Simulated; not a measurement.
Input:

Input:
```yaml
crystal:
  lattice:
    - [-1.997313988, 1.997313988, 6.3800198691]
    - [1.997313988, -1.997313988, 6.3800198691]
    - [1.997313988, 1.997313988, -6.3800198691]
  atoms:
    - { symbol: La, position: [0.3546544498, 0.3546544498, 0.0] }
    - { symbol: La, position: [0.6453455502, 0.6453455502, 0.0] }
    - { symbol: W, position: [0.0, 0.0, 0.0] }
    - { symbol: N, position: [0.1630140151, 0.1630140151, 0.0] }
    - { symbol: N, position: [0.8369859849, 0.8369859849, 0.0] }
    - { symbol: N, position: [0.0, 0.5, 0.5] }
    - { symbol: N, position: [0.5, 0.0, 0.5] }
kpoints:
  mp_grid: { grid: [14, 14, 14] }
basis: { xc_grid: 2 }
hamiltonian:
  xc: pbe
  pseudopotentials: { kind: paw }
scf:
  occupations: { method: gaussian, width: 0.05 }
relax:
  f_tol: 0.01
  max_steps: 60
  cell: { stress_tol: 0.015 }
output: { eigenvalues: true }
```

Output (shortened):

```
basis.fft_grid_basis auto: the FFT boxes are laid along the combinations [[1, 0, 1], [0, 1, 1], [0, 0, 1]] of the cell's own vectors, 3.995, 3.995 and 6.977 Å …
Pseudopotential: La, paw, valence charge 11
Pseudopotential: W, paw, valence charge 14
Pseudopotential: N, paw, valence charge 5
Functional definition: PBE
Crystal: 7 atoms, lattice volume = 101.806 Å³
Basis set: ecut = 420 eV, 1977 PW (Γ), FFT grids on a1+a3, a2+a3, a3, exchange–correlation on 54×54×96 points (8 copies of the dense FFT grid, shifted against one another)
Bands: 35, of which v1, the nominal top of the filled ones, is band 28 counted from 1 (27 counted from 0)
Symmetry: 16 space group operations
Space group: I4/mmm (ITA 139), of the structure as read, at distance tolerance 4.7e-5 Å
k-points: 244 of 2744
SCF 1 converged in 8 iterations: F = -24428.827165 eV  dr2 = 3.42e-8
relax step   1: F+E_penalty+E_count = -24428.82716475 eV  Δ(F+E_penalty+E_count) = +0.000e0 eV  max|allowed force component| = 2.917e-2 eV/Å  Δτ_max = 0.0000 Å  P = -0.002 GPa  Ω = 101.806 Å³  (8 SCF iters, dr2 threshold 1.00e-7 eV, accepted)
Crystal: 7 atoms, lattice volume = 101.664 Å³
SCF 2 converged in 8 iterations: F = -24428.825901 eV  dr2 = 9.17e-9
relax step   2: F+E_penalty+E_count = -24428.82590108 eV  Δ(F+E_penalty+E_count) = +1.264e-3 eV  max|allowed force component| = 1.472e-1 eV/Å  Δτ_max = 0.0114 Å  P = +0.217 GPa  Ω = 101.664 Å³  energy of the carried Pulay correction = +3.182e-4 eV  (8 SCF …
Crystal: 7 atoms, lattice volume = 101.796 Å³
the search or the solves at the SCF's close seem to have found levels that the self-consistency loop had missed (the run counts 2) …
SCF 3 converged in 11 iterations: F = -24428.827281 eV  dr2 = 5.18e-12
relax step   3: F+E_penalty+E_count = -24428.82728076 eV  Δ(F+E_penalty+E_count) = -1.160e-4 eV  max|allowed force component| = 7.645e-3 eV/Å  Δτ_max = 0.0021 Å  P = +0.011 GPa  Ω = 101.796 Å³  energy of the carried Pulay correction = +2.405e-5 eV  (11 SCF iters, accepted)
Crystal: 7 atoms, lattice volume = 101.797 Å³
SCF 4 converged in 7 iterations: F = -24428.827288 eV  dr2 = 9.44e-10
relax step   4: F+E_penalty+E_count = -24428.82728826 eV  Δ(F+E_penalty+E_count) = -7.499e-6 eV  max|allowed force component| = 5.220e-3 eV/Å  Δτ_max = 0.0005 Å  P = +0.020 GPa  Ω = 101.797 Å³  energy of the carried Pulay correction = +2.118e-5 eV  (7 SCF …
Crystal: 7 atoms, lattice volume = 101.808 Å³
SCF 5 converged in 5 iterations: F = -24428.827264 eV  dr2 = 1.30e-9
relax step   5: F+E_penalty+E_count = -24428.82726384 eV  Δ(F+E_penalty+E_count) = +2.442e-5 eV  max|allowed force component| = 1.101e-3 eV/Å  Δτ_max = 0.0002 Å  P = -0.007 GPa  Ω = 101.808 Å³  energy of the carried Pulay correction = -4.789e-6 eV  (5 SCF …
Crystal: 7 atoms, lattice volume = 101.808 Å³
SCF 6 converged in 7 iterations: F = -24428.827262 eV  dr2 = 3.68e-13
relax step   6: F+E_penalty+E_count = -24428.82726233 eV  Δ(F+E_penalty+E_count) = +1.507e-6 eV  max|allowed force component| = 1.055e-3 eV/Å  Δτ_max = 0.0000 Å  P = -0.007 GPa  Ω = 101.808 Å³  stress off target by 1.19e-2 GPa  SCF on the basis re-selected at …
SCF converged after 7 iterations
Free energy (F): -24428.827262 eV
Harris-Foulkes:  -24428.827262 eV  (|F-HF|=0.00e0)
Internal energy: -24428.825263 eV  (E = F + TS)
E sigma→0 (E₀):  -24428.826263 eV
Entropy (-TS):   -0.001999 eV (-0.286 meV/atom)
Fermi energy:    13.323782 eV
--- Per-component energies (eV) ---
  E_band       = -110.465492
  E_kinetic    = 1352.316112
  E_local      = -2506.084213  (includes V_loc(G=0)·N_el)
  E_nonlocal   = 373.008080
  E_hartree    = 919.423148
  E_xc         = -787.326452
  E_vxc        = -841.096209  (∫ρ·V_xc dr)
  E_paw        = -19903.470724  (= ΣΔE_a)
  E_vpaw       = -327.455878  (= ΣTr[D̂ρ^β])
  E_aug_tail   = 0.000310  (compensation charges beyond the density's cutoff)
  E_ewald      = -3876.691524
  E_smearing   = -0.001999  (= −TS)
  E_closure    =  0.000000  (closes the sum)
  Σ components = -24428.827262   (vs F -24428.827262, Δ=0.00e0)
--- Forces (eV/Å), atoms counted from 1 ---
  atom   1  La     0.00000000     0.00000000    -0.00105509
  atom   2  La     0.00000000     0.00000000     0.00105509
  atom   3  W      0.00000000     0.00000000     0.00000000
  atom   4  N      0.00000000     0.00000000     0.00095173
  atom   5  N      0.00000000     0.00000000    -0.00095173
  atom   6  N      0.00000000     0.00000000     0.00000000
  atom   7  N      0.00000000     0.00000000     0.00000000
  max |Σ_I F_I| component: 3.47e-18 eV/Å
--- Stress (GPa, compression-positive) ---
       -0.004344       0.000000       0.000000
        0.000000      -0.004344       0.000000
        0.000000       0.000000      -0.011901
  P = ⅓ Tr σ = -0.0069 GPa (-0.069 kbar)
--- Band table (eV; the first three rows and the last of 244) ---
  k-point 0: bands = ["-61.2763", "-25.5729", "-25.5729", "-25.4491", "-18.0074", "-17.8504", "-3.4837", "-1.6637", "-1.6539", "-1.6539", "-1.5065", "-1.5065", "-0.8882", "-0.6562", "1.4618", "1.4807", "9.9296", "10.0226", "10.0226", "10.2963", "10.5979", …
  k-point 1: bands = ["-61.2763", "-25.5744", "-25.5743", "-25.4488", "-18.0003", "-17.8495", "-3.4248", "-1.8614", "-1.7841", "-1.6835", "-1.6017", "-1.4939", "-0.5905", "-0.5271", "1.4795", "1.5360", "9.5746", "9.9596", "9.9958", "10.1317", "10.2983", …
  k-point 2: bands = ["-61.2763", "-25.5784", "-25.5780", "-25.4479", "-17.9808", "-17.8470", "-3.2575", "-2.1672", "-2.0515", "-1.7898", "-1.7652", "-1.3954", "-0.2405", "-0.1577", "1.4645", "1.7057", "9.0114", "9.3846", "9.8063", "9.9345", "10.0922", …
  k-point 243: bands = ["-61.2763", "-25.5730", "-25.5730", "-25.4492", "-17.9519", "-17.9072", "-3.3321", "-2.2200", "-1.7320", "-1.7320", "-1.4198", "-1.4198", "-0.6570", "0.0600", "0.7560", "1.5335", "9.9935", "9.9935", "10.0133", "10.7162", "10.9326", …
--- Relaxed structure (5 steps of the walk, 4 accepted, 1 SCFs on fresh bases) ---
  F+E_penalty+E_count = -24428.82726233 eV   max|allowed force component| = 1.055e-3 eV/Å   (the final SCF, on the basis selected at the relaxed cell)
  cell:  # Å, volume = 101.8084 Å³
    - [-1.9980235628758622, 1.9980235628758622, 6.37562287473691]
    - [1.9980235628758622, -1.9980235628758622, 6.37562287473691]
    - [1.9980235628758622, 1.9980235628758622, -6.37562287473691]
  atoms:
    - { symbol: La, position: [0.3548391898838797, 0.3548391898838797, 0.0] }
    - { symbol: La, position: [0.64516081011612, 0.64516081011612, 0.0] }
    - { symbol: W, position: [0.0, 0.0, 0.0] }
    - { symbol: N, position: [0.16303831712562758, 0.16303831712562758, 0.0] }
    - { symbol: N, position: [0.8369616828743721, 0.8369616828743721, 0.0] }
    - { symbol: N, position: [0.0, 0.49999999999999994, 0.49999999999999994] }
    - { symbol: N, position: [0.49999999999999994, 0.0, 0.49999999999999994] }
```

Cost: roughly 6 core-minutes on shared cores.

The start of the workflow was typed in or built on a structure type; neither database checked (COD, Materials Project) lists it. Its standing as an ambient phase is unchecked. Symmetry was held in the PBE relaxation; whether a distortion lowers the energy is not shown. No spin polarisation was allowed. Spin–orbit coupling is left out wherever it is not named.

Potentials: the later of the program's two PAW sets.

The program is a plane-wave DFT code.
